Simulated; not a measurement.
A run. Input:

Input:
```yaml
crystal:
  lattice:
    - [0.0, 2.5672492099, 2.5672492099]
    - [2.5672492099, 0.0, 2.5672492099]
    - [2.5672492099, 2.5672492099, 0.0]
  atoms:
    - { symbol: Ru, position: [0.0, 0.0, 0.0] }
    - { symbol: Nb, position: [0.5, 0.5, 0.5] }
kpoints:
  mp_grid: { grid: [10, 10, 10] }
  band_path:
    path:
      - [[0.0, 0.0, 0.0], [0.5, 0.0, 0.5], [0.625, 0.25, 0.625]]  # Γ-X-U
      - [[0.375, 0.375, 0.75], [0.0, 0.0, 0.0], [0.5, 0.5, 0.5], [0.5, 0.25, 0.75], [0.5, 0.0, 0.5]]  # K-Γ-L-W-X
    npoints: 12
basis: { xc_grid: 2 }
hamiltonian:
  xc: pbesol
  pseudopotentials: { paw: { folder: ./paw }, kind: paw_fr }
magnetization: { noncollinear: true, spin_orbit: true }
scf:
  n_extra_bands: 13
  convergence: { dr2_threshold: 0.0000000001 }
  occupations: { method: gaussian, width: 0.05 }
output: { eigenvalues: true }
```

Output (shortened):

```
Pseudopotential: Ru, paw, valence charge 16
Pseudopotential: Nb, paw, valence charge 13
Functional definition: PBEsol
non-collinear run that drives no moment, with spin-orbit …
Crystal: 2 atoms, lattice volume = 33.840 Å³
Basis set: ecut = 420 eV, 645 PW (Γ), exchange–correlation on 50×50×50 points (8 copies of the dense FFT grid, shifted against one another)
Bands: 42, of which v1, the nominal top of the filled ones, is band 29 counted from 1 (28 counted from 0)
Symmetry: 48 space group operations + 48 with time reversal
k-points: 47 of 1000
Projection manifold: j_resolved (fully-relativistic pseudo-atomic orbitals)
SCF iter   1: F=—  HF=-10314.785168 eV  |F-HF|=—  |Δ(HF+E_count)|=         —  Δρ=1.16e-1  dr2=4.97e0  dr2_m=0.00e0 (ungated)  ethr=3.10e-3  |M|=0.00e0 ∫|m|=0.00e0 μB  |m|>n=0.0e0 m-floor=0.0e0 τ_xc=0.0e0  β_m=0.30  ⟨swp⟩=7.3  Hψ=4624  notcnv=0  defer=14
preconditioner: auto → Kerker (q_TF=auto, 2.659 Å⁻¹)
spin=Noncollinear: Kerker preconditioning applied to the charge; magnetization (m_x, m_y, m_z) channels mix plain (no charge-response kernel on spin).
SCF iter   2: F=—  HF=-10314.016064 eV  |F-HF|=—  |Δ(HF+E_count)|=   7.69e-1  Δρ=5.61e-2  dr2=9.76e-1  dr2_m=0.00e0 (ungated)  ethr=3.10e-3  |M|=0.00e0 ∫|m|=0.00e0 μB  |m|>n=0.0e0 m-floor=0.0e0 τ_xc=0.0e0  β_m=0.38  ⟨swp⟩=2.5  Hψ=1749  notcnv=0  defer=270
preconditioner: auto → none
SCF iter   3: F=—  HF=-10313.802642 eV  |F-HF|=—  |Δ(HF+E_count)|=   2.13e-1  Δρ=4.67e-2  dr2=9.71e-1  dr2_m=0.00e0 (ungated)  ethr=3.10e-3  |M|=0.00e0 ∫|m|=0.00e0 μB  |m|>n=0.0e0 m-floor=0.0e0 τ_xc=0.0e0  β_m=0.34  ⟨swp⟩=2.1  Hψ=1429  notcnv=0  defer=270
SCF iter   4: F=—  HF=-10313.685701 eV  |F-HF|=—  |Δ(HF+E_count)|=   1.17e-1  Δρ=1.15e-2  dr2=2.38e-2  dr2_m=0.00e0 (ungated)  ethr=3.10e-3  |M|=0.00e0 ∫|m|=0.00e0 μB  |m|>n=0.0e0 m-floor=0.0e0 τ_xc=0.0e0  β_m=0.56  ⟨swp⟩=2.0  Hψ=1280  notcnv=0  defer=264
SCF iter   5: F=—  HF=-10313.690476 eV  |F-HF|=—  |Δ(HF+E_count)|=   4.77e-3  Δρ=3.01e-3  dr2=3.89e-3  dr2_m=0.00e0 (ungated)  ethr=8.20e-5  |M|=0.00e0 ∫|m|=0.00e0 μB  |m|>n=0.0e0 m-floor=0.0e0 τ_xc=0.0e0  β_m=0.60  ⟨swp⟩=2.0  Hψ=1765  notcnv=0  defer=264
SCF iter   6: F=—  HF=-10313.690148 eV  |F-HF|=—  |Δ(HF+E_count)|=   3.28e-4  Δρ=4.29e-4  dr2=3.74e-5  dr2_m=0.00e0 (ungated)  ethr=1.34e-5  |M|=0.00e0 ∫|m|=0.00e0 μB  |m|>n=0.0e0 m-floor=0.0e0 τ_xc=0.0e0  β_m=0.75  ⟨swp⟩=1.5  Hψ=902  notcnv=0  defer=264
SCF iter   7: F=—  HF=-10313.690161 eV  |F-HF|=—  |Δ(HF+E_count)|=   1.28e-5  Δρ=4.49e-5  dr2=2.85e-7  dr2_m=0.00e0 (ungated)  ethr=1.29e-7  |M|=0.00e0 ∫|m|=0.00e0 μB  |m|>n=0.0e0 m-floor=0.0e0 τ_xc=0.0e0  β_m=0.77  ⟨swp⟩=2.1  Hψ=1469  notcnv=0  defer=264
SCF iter   8: F=—  HF=-10313.690161 eV  |F-HF|=—  |Δ(HF+E_count)|=   2.16e-7  Δρ=4.49e-6  dr2=3.54e-9  dr2_m=0.00e0 (ungated)  ethr=9.82e-10  |M|=0.00e0 ∫|m|=0.00e0 μB  |m|>n=0.0e0 m-floor=0.0e0 τ_xc=0.0e0  β_m=0.84  ⟨swp⟩=2.2  Hψ=1411  notcnv=0  defer=264
SCF iter   9: F=-10313.690161 eV  HF=-10313.690161 eV  |F-HF|=3.64e-11  |Δ(HF+E_count)|=  6.40e-10  Δρ=4.30e-7  dr2=4.80e-11  dr2_m=0.00e0 (ungated)  ethr=1.00e-12  |M|=0.00e0 ∫|m|=0.00e0 μB  |m|>n=0.0e0 m-floor=0.0e0 τ_xc=0.0e0  ⟨swp⟩=7.2  Hψ=4020  notcnv=0
SCF 1 converged in 9 iterations: F = -10313.690161 eV  dr2 = 4.80e-11
NSCF: frozen V_eff on 74 k-points
SCF converged after 9 iterations
Magnetization: |M| = 0.0000 μB,  M = (+0.0000, +0.0000, +0.0000) μB
Absolute magnetization: 0.0000 μB (∫|m|)
  site 0: m = (+0.0000, +0.0000, +0.0000) μB, |m| = 0.0000 μB  (R = 1.06 Å)
  site 1: m = (+0.0000, +0.0000, +0.0000) μB, |m| = 0.0000 μB  (R = 1.06 Å)
Free energy (F): -10313.690161 eV
Harris-Foulkes:  -10313.690161 eV  (|F-HF|=3.64e-11)
Internal energy: -10313.688575 eV  (E = F + TS)
E sigma→0 (E₀):  -10313.689368 eV
Entropy (-TS):   -0.001587 eV (-0.793 meV/atom)
Fermi energy:    18.727330 eV
--- Per-component energies (eV) ---
  E_band       = -188.968719
  E_kinetic    = 834.581134
  E_local      = -2269.659650  (includes V_loc(G=0)·N_el)
  E_nonlocal   = 516.750869
  E_hartree    = 776.132495
  E_xc         = -333.090263
  E_vxc        = -413.796065  (∫ρ·V_xc dr)
  E_paw        = -6470.803556  (= ΣΔE_a)
  E_vpaw       = -409.110458  (= ΣTr[D̂ρ^β])
  E_aug_tail   = 0.000677  (compensation charges beyond the density's cutoff)
  E_ewald      = -3368.044687
  E_core_change = 0.444406  (= ΣΔE_core)
  E_smearing   = -0.001587  (= −TS)
  E_closure    =  0.000000  (closes the sum)
  Σ components = -10313.690161   (vs F -10313.690161, Δ=0.00e0)
  [band-id]    e_kinetic+e_local+e_nonlocal+2·e_hartree+e_vxc+e_vpaw+e_augmentation_tail = -188.968503   (vs E_band -188.968719, Δ=2.16e-4)
--- Band table (eV; the first three rows and the last of 47) ---
  k-point 0: bands = ["-53.4367", "-53.4367", "-36.3564", "-36.3564", "-25.8784", "-25.8784", "-22.4956", "-22.4956", "-22.4956", "-22.4956", "-13.8473", "-13.8473", "-11.7089", "-11.7089", "-11.7089", "-11.7089", "12.0367", "12.0367", "14.1872", "14.1872", …
  k-point 1: bands = ["-53.4363", "-53.4363", "-36.3565", "-36.3565", "-25.8783", "-25.8783", "-22.4960", "-22.4960", "-22.4954", "-22.4954", "-13.8577", "-13.8577", "-11.7276", "-11.7276", "-11.7185", "-11.7185", "12.2762", "12.2762", "14.3359", "14.3359", …
  k-point 2: bands = ["-53.4352", "-53.4352", "-36.3566", "-36.3566", "-25.8782", "-25.8782", "-22.4970", "-22.4970", "-22.4948", "-22.4948", "-13.8849", "-13.8849", "-11.7760", "-11.7760", "-11.7435", "-11.7435", "12.9558", "12.9558", "14.6627", "14.6627", …
  k-point 46: bands = ["-53.4312", "-53.4312", "-36.3464", "-36.3464", "-25.9001", "-25.9001", "-22.5543", "-22.5543", "-22.5139", "-22.5139", "-13.9048", "-13.9048", "-11.8270", "-11.8270", "-11.8048", "-11.8048", "14.2155", "14.2155", "15.3231", "15.3231", …
```

Cost: around 16 core-seconds (rough) on shared cores.

Space group Fm-3m (rock salt). The start of the workflow was typed in or built on a structure type; neither database checked (COD, Materials Project) lists it. COD files the formula under space group No. 123, 221, so this cell is another polymorph or a model. Its standing as an ambient phase is unchecked. Symmetry was held in the PBEsol relaxation. At this level the phase is mechanically unstable. The run is not spin-polarised. Its formation energy is positive at this level, so the cell may be metastable or incomplete.

Potentials: the earlier of the program's two PAW sets. The files were generated under PBE; for other functionals the program regenerates the frozen cores, and for LDA and PBEsol the local potential too.

The program is a plane-wave DFT code.
